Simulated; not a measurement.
Ga in space group P6/mmm (No. 191; Ga on 2c) at seven volumes, the unnamed program at the PBEsol level (PAW), shape and atoms relaxed at each. One row is withheld.

```json
[
 {"V (Å³/atom)": "20.265", "P (GPa)": "?"},
 {"V (Å³/atom)": "20.933", "P (GPa)": "3.44"},
 {"V (Å³/atom)": "21.601", "P (GPa)": "1.60"},
 {"V (Å³/atom)": "22.270", "P (GPa)": "0.00"},
 {"V (Å³/atom)": "22.938", "P (GPa)": "-1.35"},
 {"V (Å³/atom)": "23.606", "P (GPa)": "-2.50"},
 {"V (Å³/atom)": "24.274", "P (GPa)": "-3.45"}
]
```

Question: Fit the shown pressures and predict the withheld one.

Answer: Third-order Birch–Murnaghan: P = (3/2)B₀(x^(7/2) − x^(5/2))[1 + (3/4)(B′ − 4)(x − 1)] with x = (V₀/V)^(2/3). Least squares on the six rows gives V₀ = 22.270 Å³/atom, B₀ = 48.56 GPa, B′ = 4.42. At V = 20.265, x = 1.0649 and P = 5.65 GPa. The run itself gave 5.61 GPa.

A made-up cell: these elements were put on the sites of a structure type; neither database checked (COD, Materials Project) lists it. It is not the phase usual at ambient conditions (space group No. 64). The cell was relaxed with PBEsol under the symmetry of its start. At this level the phase is dynamically unstable (imaginary phonons).

Potentials: the earlier of the program's two PAW sets. The files were generated under PBE; for other functionals the program regenerates the frozen cores, and for LDA and PBEsol the local potential too.
